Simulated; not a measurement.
YTaN$_{3}$:
```cif
data_N3TaY
_chemical_formula_sum 'Y1 Ta1 N3'
_space_group_name_H-M_alt 'Pm-3m'
_space_group_IT_number 221
_space_group_name_Hall '-P 4 2 3'
_cell_length_a 4.01437
_cell_length_b 4.01437
_cell_length_c 4.01437
_cell_angle_alpha 90.000
_cell_angle_beta 90.000
_cell_angle_gamma 90.000
loop_
_atom_site_label
_atom_site_type_symbol
_atom_site_symmetry_multiplicity
_atom_site_Wyckoff_symbol
_atom_site_fract_x
_atom_site_fract_y
_atom_site_fract_z
_atom_site_occupancy
Y1 Y 1 a 0.00000 0.00000 0.00000 1
Ta1 Ta 1 b 0.50000 0.50000 0.50000 1
N1 N 3 c 0.00000 0.50000 0.50000 1
```

Relaxed with PBEsol.

Q: Decompose the optical modes at the zone centre into irreducible representations, and say which are infrared and Raman allowed.

A: Point group m-3m: Γ_opt = 3T1u + T2u. Infrared: T1u. Raman: none.

Q: Assign frequencies (DFPT, plane-wave PAW PBEsol).

A: T1u 241i, T2u 211i, T1u 86, T1u 733 cm⁻¹.

The start of the workflow was typed in or built on a structure type; neither database checked (COD, Materials Project) lists it. Its standing as an ambient phase is unchecked. The PBEsol relaxation kept the symmetry of its start. At this level the phase is dynamically unstable (imaginary phonons). The run is not spin-polarised. With an odd number of electrons in the cell and no spin polarisation, the count alone makes it a metal. As this level gives no gap, phonon frequencies hold no LO–TO term and depend on the k-mesh and smearing (Fermi–Dirac, 0.1 eV here). Spin–orbit coupling is left out wherever it is not named.

Potentials: the earlier of the program's two PAW sets. The files were generated under PBE; for other functionals the program regenerates the frozen cores, and for LDA and PBEsol the local potential too.
